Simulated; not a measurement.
CdSe (zinc blende, F-43m) under volume change, PBE (plane waves, PAW), scaled uniformly.

| V (Å³/atom) | E − E(relaxed) (meV/atom) | P (GPa) | gap on the k-mesh (eV) |
|---|---|---|---|
| 27.061 | 40.1 | 5.25 | 0.69 |
| 27.953 | ? | ? | ? |
| 28.845 | 3.9 | 1.46 | 0.56 |
| 29.737 | 0.0 | -0.01 | 0.49 |
| 30.629 | 3.6 | -1.24 | 0.43 |
| 31.521 | 13.5 | -2.28 | 0.37 |
| 32.413 | ? | ? | ? |

Q: Complete the blanks.

A: 
- 27.953, E − E(relaxed) (meV/atom): 16.7
- 27.953, P (GPa): 3.19
- 27.953, gap on the k-mesh (eV): 0.62
- 32.413, E − E(relaxed) (meV/atom): 28.7
- 32.413, P (GPa): -3.16
- 32.413, gap on the k-mesh (eV): 0.32

Q: What does a third-order Birch–Murnaghan fit give for V₀, B₀ and B′?

A: V₀ = 29.73 Å³/atom, B₀ = 44.7 GPa, B′ = 4.7.

Q: How does the gap respond to pressure near equilibrium?

A: dE_g/d ln V ≈ -2.1 eV, so dE_g/dP = −(dE_g/d ln V)/B₀ ≈ 46 meV/GPa (for the gap sampled on this mesh).

Symmetry was held in the PBE relaxation. Spin–orbit coupling is left out wherever it is not named.

Potentials: the later of the program's two PAW sets.
